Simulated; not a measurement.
Relaxed Al₂O₃ (space group R-3):

```
CELL_PARAMETERS angstrom
      2.38563     1.37734     4.43080
     -2.38563     1.37734     4.43080
      0.00000    -2.75469     4.43080
ATOMIC_POSITIONS crystal
  Al 0.00000 0.00000 0.00000
  Al 0.50000 0.50000 0.50000
  Al 0.30633 0.30633 0.30633
  Al 0.69367 0.69367 0.69367
  O  0.27914 0.89131 0.60449
  O  0.72086 0.10869 0.39551
  O  0.89131 0.60449 0.27914
  O  0.10869 0.39551 0.72086
  O  0.60449 0.27914 0.89131
  O  0.39551 0.72086 0.10869
```

The atoms are displaced by Q × the pattern below (from a DFPT mode at Γ, largest move 1; Q in Å), at fixed cell.

| atom | x | y | z |
|---|---|---|---|
| Al1 | 0.000 | 0.000 | -0.466 |
| Al2 | 0.000 | 0.000 | 0.322 |
| Al3 | 0.000 | 0.000 | -0.590 |
| Al4 | 0.000 | 0.000 | -0.590 |
| O5 | -0.858 | 0.353 | 0.372 |
| O6 | -0.858 | 0.353 | 0.372 |
| O7 | 0.735 | 0.567 | 0.372 |
| O8 | 0.735 | 0.567 | 0.372 |
| O9 | 0.123 | -0.920 | 0.372 |
| O10 | 0.123 | -0.920 | 0.372 |

Method: LDA (plane waves to 420 eV, PAW, scalar-relativistic). k mesh 8×8×8 (Γ-centred), Fermi-Dirac smearing 0.05 eV. Al2O3 was relaxed with its symmetry unable to fall. This structure of Al2O3 comes from the Materials Project and wasn't matched to a measured cell, so whether it has been observed is unchecked; the measured ambient cells at hand have space group No. 167.

```
Q (Å)   −dE/dQ from forces (eV/Å)
------  -------------------------
-0.180                     43.503
-0.150                     36.041
-0.120                     28.687
-0.090                     21.427
-0.060                     14.241
-0.030                      7.107
0.000                       0.000
0.030                      -7.107
0.060                     -14.241
0.090                     -21.427
0.120                     -28.687
0.150                     -36.041
0.180                     -43.503
```

Question: What harmonic wavenumber does the curvature at Q = 0 give?

Answer: 722 cm⁻¹. E″ = 236.77 eV/Å², M = Σ mᵢ|uᵢ|² = 123.4 u, ν̃ = 521.5·√(|E″|/M).

(A displaced cell: forces are minus the slopes of the energy, force constants its curvatures, and phonons follow from these.)
